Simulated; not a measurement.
# Is this Ti₂Ge stable against decomposition?

Level of theory: DFT PBE, scalar-relativistic, plane waves, PAW. Settings: cutoff 420 eV, Γ-centred meshes spaced at most about 0.3 Å⁻¹, and about 0.25 Å⁻¹ or finer for metals (2π included), Gaussian smearing. Cells run with spin keep no moment; the others have no spin polarisation.

The zero of energy is the elements' standard structures at the same level; no fitted shifts are applied.

These are static total energies at zero pressure.

The competitors are the elements and 6 reference phases of this chemical system (from databases or known types: Ti3Ge, Ti5Ge3, Ti5Ge4, Ti6Ge5, TiGe, TiGe2), relaxed at the same level; other known phases may be missing.

The candidate was reached from: TbPt2 type (Fd-3m).

```yaml
crystal:
  lattice:
    - [0.00000, 3.71254, 3.71254]
    - [3.71254, 0.00000, 3.71254]
    - [3.71254, 3.71254, 0.00000]
  atoms:
    - { symbol: Ti, position: [0.12500, 0.12500, 0.12500] }
    - { symbol: Ti, position: [0.62500, 0.12500, 0.12500] }
    - { symbol: Ti, position: [0.12500, 0.12500, 0.62500] }
    - { symbol: Ti, position: [0.12500, 0.62500, 0.12500] }
    - { symbol: Ge, position: [0.50000, 0.50000, 0.50000] }
    - { symbol: Ge, position: [0.75000, 0.75000, 0.75000] }
```

The lowest competing mixture at this composition:

| phase | space group | source | share of atoms | ΔE_f (eV/atom) |
| --- | --- | --- | --- | --- |
| Ti | - | element | 0.1111 | -0.0055 |
| Ti5Ge3 | P6_3/mcm (No. 193) | COD | 0.8889 | -0.701 |

The lowest database cell of Ti (-0.0055) lies slightly below the reference, hence the non-zero entry.

Question: What are the hull's energy here, the candidate's formation energy and its margin?

Answer: The hull lies at -0.624 eV/atom, the weighted sum of the last column. The candidate has 0.090 eV/atom, which is 0.71 eV/atom above it. The candidate matches no cell in the subsets of the Crystallography Open Database and the Materials Project at hand. The margin is far too high for a likely synthesis. It has the cubic Laves (C15) type.
